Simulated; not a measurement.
CuCl (zinc blende, space group No. 216), a = b = c = 5.357 Å, α = β = γ = 90.00°; the cell used has 2 atoms.

Relaxed with r²SCAN.

Question: Which orbitals make up the states near the band edges in r²SCAN (plane waves, PAW)?

Answer: Top 1 eV of the valence band: Cu 3d 83 %, Cl 3p 15 %. Bottom 1 eV of the conduction band: Cu 4s 69 %, Cl 3s 19 %, Cl 3p 9 %. Projections are on Löwdin-orthogonalised atomic valence shells; empty p or d shells of many metals are not among them.

Question: Tabulate the density of states.

Answer: States/eV per cell of 2 atoms, in 0.25 eV bins, energy from the valence-band maximum.

| E (eV) | total | Cu 3d | Cl 3p | Cu 4s |
|---|---|---|---|---|
| -7.20 | 0.00 | 0.00 | 0.00 | 0.00 |
| -6.95 | 1.18 | 0.04 | 0.96 | 0.17 |
| -6.70 | 4.28 | 0.19 | 3.42 | 0.62 |
| -6.45 | 1.57 | 0.10 | 1.23 | 0.22 |
| -6.20 | 0.99 | 0.11 | 0.81 | 0.06 |
| -5.95 | 1.99 | 0.20 | 1.69 | 0.07 |
| -5.70 | 2.50 | 0.30 | 2.12 | 0.05 |
| -5.45 | 8.20 | 1.18 | 6.92 | 0.02 |
| -5.20 | 3.31 | 0.69 | 2.60 | 0.00 |
| -4.95 | 0.00 | 0.00 | 0.00 | 0.00 |
| -4.70 | 0.00 | 0.00 | 0.00 | 0.00 |
| -4.45 | 0.00 | 0.00 | 0.00 | 0.00 |
| -4.20 | 0.00 | 0.00 | 0.00 | 0.00 |
| -3.95 | 0.00 | 0.00 | 0.00 | 0.00 |
| -3.70 | 0.00 | 0.00 | 0.00 | 0.00 |
| -3.45 | 0.00 | 0.00 | 0.00 | 0.00 |
| -3.20 | 0.00 | 0.00 | 0.00 | 0.00 |
| -2.95 | 0.00 | 0.00 | 0.00 | 0.00 |
| -2.70 | 0.00 | 0.00 | 0.00 | 0.00 |
| -2.45 | 0.00 | 0.00 | 0.00 | 0.00 |
| -2.20 | 0.00 | 0.00 | 0.00 | 0.00 |
| -1.95 | 0.00 | 0.00 | 0.00 | 0.00 |
| -1.70 | 9.00 | 8.80 | 0.06 | 0.02 |
| -1.45 | 10.93 | 10.67 | 0.10 | 0.04 |
| -1.20 | 4.40 | 4.08 | 0.20 | 0.01 |
| -0.95 | 5.60 | 4.97 | 0.50 | 0.02 |
| -0.70 | 5.86 | 4.90 | 0.84 | 0.02 |
| -0.45 | 2.82 | 2.24 | 0.53 | 0.02 |
| -0.20 | 1.28 | 0.97 | 0.30 | 0.01 |
| 0.05 | 0.10 | 0.07 | 0.03 | 0.00 |
| 0.30 | 0.00 | 0.00 | 0.00 | 0.00 |
| 0.55 | 0.00 | 0.00 | 0.00 | 0.00 |
| 0.80 | 0.00 | 0.00 | 0.00 | 0.00 |
| 1.05 | 0.00 | 0.00 | 0.00 | 0.00 |
| 1.30 | 0.03 | 0.00 | 0.00 | 0.02 |
| 1.55 | 0.05 | 0.00 | 0.00 | 0.03 |
| 1.80 | 0.07 | 0.00 | 0.01 | 0.05 |
| 2.05 | 0.10 | 0.00 | 0.01 | 0.07 |
| 2.30 | 0.12 | 0.00 | 0.02 | 0.08 |
| 2.55 | 0.16 | 0.00 | 0.02 | 0.11 |
| 2.80 | 0.21 | 0.00 | 0.03 | 0.14 |
| 3.05 | 0.28 | 0.00 | 0.04 | 0.18 |
| 3.30 | 0.43 | 0.00 | 0.05 | 0.28 |
| 3.55 | 0.63 | 0.01 | 0.07 | 0.39 |
| 3.80 | 0.95 | 0.01 | 0.09 | 0.45 |
| 4.05 | 1.04 | 0.02 | 0.09 | 0.45 |
| 4.30 | 1.08 | 0.02 | 0.10 | 0.45 |
| 4.55 | 1.05 | 0.02 | 0.09 | 0.42 |
| 4.80 | 0.96 | 0.01 | 0.09 | 0.37 |
| 5.05 | 1.07 | 0.01 | 0.11 | 0.38 |
| 5.30 | 1.04 | 0.01 | 0.11 | 0.32 |
| 5.55 | 1.64 | 0.01 | 0.17 | 0.53 |
| 5.80 | 1.74 | 0.02 | 0.11 | 0.34 |

Space group F-43m (zinc blende). Symmetry was held in the r²SCAN relaxation; phonons on a q-mesh show no instability. No spin polarisation was allowed.

Potentials: the later of the program's two PAW sets.
